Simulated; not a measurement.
**A decomposition energy, worked out: Cd3Ga2O**

All numbers below come from DFT PBE, scalar-relativistic, plane waves, PAW. Settings: cutoff 420 eV, Γ-centred meshes spaced at most about 0.3 Å⁻¹, and about 0.25 Å⁻¹ or finer for metals (2π included), Gaussian smearing. No spin polarisation.

Energies over the elements count from the elements' standard structures at the same level (O₂ as a molecule), with no fitted energy shifts.

All energies are static (0 K, no zero-point motion).

A trial structure of Cd3Ga2O (reached from: Ce2NiGe3 type (P-6m2); relaxed: space group P-6m2 (No. 187), a = 4.764 Å, c = 5.868 Å) has a formation energy of 0.084 eV/atom. At its composition the lowest mixture among the elements and 8 reference phases computed alike (others may be missing) consists of these:

| phase | source | ΔE_f (eV/atom) |
| --- | --- | --- |
| Cd (solid) | element | -0.006 |
| Ga (solid) | element | -0.001 |
| Ga2O3 (C2/m) | Materials Project | -1.823 |

The lowest database cells of Cd (-0.006) and Ga (-0.001) lie slightly below the reference, hence the non-zero entries.

Problem. Write the balanced decomposition and find its energy per atom, per formula unit and per mole of formula units.

Solution. Balancing Cd, Ga and O gives 3 Cd3Ga2O → 9 Cd + 4 Ga + Ga2O3. The left side holds 18 atoms, and the products take 9/18 (Cd), 4/18 (Ga) and 5/18 (Ga2O3) of them. The mixture therefore lies at 9/18 × (-0.006) + 4/18 × (-0.001) + 5/18 × (-1.823) = -0.510 eV/atom. The reaction energy is -0.510 − (0.084) = -0.594 eV/atom. Times 6 atoms that is -3.564 eV per Cd3Ga2O, and times 96.485 it is -344 kJ per mole of Cd3Ga2O. Decomposition is downhill, so the trial structure is unstable against this mixture.
